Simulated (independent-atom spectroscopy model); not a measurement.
## X-ray reflectivity of AlAs / Sn / GaAs / Be / SiC

Model calculation of the specular X-ray reflectivity by Parratt recursion with Névot-Croce roughness and Henke factors; no beam divergence or background; θ is the grazing angle of incidence, not 2θ. Photon energy 10000 eV; layers from the top.

```tsv
layer	density (g/cm³)	thickness (nm)	roughness of its top (nm)
AlAs	3.29	20.1	0.65
Sn	7.08	3.17	0.38
GaAs	4.56	8.36	0.81
Be	1.61	1.96	0.64
SiC	3.21	substrate	0.1
```

```
θ (°)  log₁₀ R
 0.07    -0.01
 0.09    -0.01
 0.11    -0.01
 0.13    -0.01
 0.15    -0.02
 0.17    -0.03
 0.19    -0.04
 0.21    -0.15
 0.23    -0.85
 0.25    -0.95
 0.27    -0.63
 0.29    -0.71
 0.31    -1.06
 0.33    -1.83
 0.35    -2.35
 0.37    -1.99
 0.39    -1.94
 0.41    -1.88
 0.43    -1.76
 0.45    -1.75
 0.47    -1.91
 0.49    -2.19
 0.51    -2.20
 0.53    -1.97
 0.55    -1.86
 0.57    -1.91
 0.59    -2.15
 0.61    -2.61
 0.63    -3.37
 0.65    -3.63
 0.67    -3.52
 0.69    -3.64
 0.71    -3.29
 0.73    -2.89
 0.75    -2.71
 0.77    -2.73
 0.79    -2.91
 0.81    -3.15
 0.83    -3.14
 0.85    -2.99
 0.87    -2.96
 0.89    -3.12
 0.91    -3.53
 0.93    -4.51
 0.95    -4.83
 0.97    -4.15
 0.99    -4.22
 1.01    -4.60
 1.03    -4.15
 1.05    -3.70
```

The reflectivity stays below one half from 0.23° on. Away from its ends the grid shows 8 minima deeper than 0.02 in log₁₀ R, and log₁₀ R is -3.7 at 1.05°.
